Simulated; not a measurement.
Ca3PbO:
Space group Pm-3m (No. 221); a = b = c = 4.837 Å, α = β = γ = 90.00°

| atom | site | symmetry | x | y | z |
|---|---|---|---|---|---|
| O | 1b | m-3m | 0.5000 | 0.5000 | 0.5000 |
| Pb | 1a | m-3m | 0.0000 | 0.0000 | 0.0000 |
| Ca | 3c | 4/mm.m | 0.0000 | 0.5000 | 0.5000 |

This is the r²SCAN-relaxed structure.

Question: All from r²SCAN (plane waves, PAW), unless another level is named. Give the Bader charges.

Answer: O -1.57, Pb -2.52, Ca +1.37 e.

The workflow started from an entry of the Crystallography Open Database (COD). Whether it is the stable phase at ambient conditions was not checked. The cell was relaxed with r²SCAN under the symmetry of its start; its stability against distortions is not shown here. Spin–orbit coupling is left out wherever it is not named.

Potentials: the later of the program's two PAW sets.
